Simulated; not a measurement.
Starting cell, Mg₂Si (antifluorite type, space group Fm-3m):

```xyz
3
Lattice="0.0000 3.1698 3.1698 3.1698 0.0000 3.1698 3.1698 3.1698 0.0000" Properties=species:S:1:pos:R:3 pbc="T T T"
Si     0.0000     0.0000     0.0000
Mg     1.5849     1.5849     1.5849
Mg     4.7548     4.7548     4.7548
```

Scan: atom 1 (Si, nearest neighbour Mg at 2.745 Å; its periodic images, 4.5 Å or more away, move with it) is displaced towards the nearest neighbour, direction (-0.577, -0.577, -0.577) in Cartesian axes, by s. The other atoms stay.

The numbers are results of r2SCAN (plane waves to 500 eV, PAW, scalar-relativistic), not measurements. k mesh 7×7×7 (Γ-centred), Fermi-Dirac smearing 0.05 eV. Energies are smeared free energies. Mg2Si was relaxed with its symmetry unable to fall. The PAW data are the program's earlier set. The zero of ΔE is the undisplaced structure.

| s (Å) | ΔE (meV/cell) |
|---|---|
| -0.270 | withheld |
| -0.216 | 128.5 |
| -0.162 | 71.0 |
| -0.108 | 31.1 |
| -0.054 | 7.7 |
| 0.000 | 0.0 |
| 0.054 | 7.7 |
| 0.108 | 31.1 |
| 0.162 | 71.0 |
| 0.216 | 128.5 |
| 0.270 | withheld |

**Question.** Fit an even polynomial form (powers 2, 4) to the given rows and predict ΔE at s = 0.270.

**Answer.** Least squares on the 9 given rows: ΔE = (2640)·s² + (2447)·s⁴, in meV/cell with s in Å; root-mean-square residual 0.02 meV/cell. At 0.270 the fit gives 205.5 meV/cell; the calculation gives 205.4 meV/cell, so the extrapolation is off by 0.1 (+0.0 %). The quadratic term alone would give 192.5 meV/cell.

(A displaced cell: forces are minus the slopes of the energy, force constants its curvatures, and phonons follow from these.)
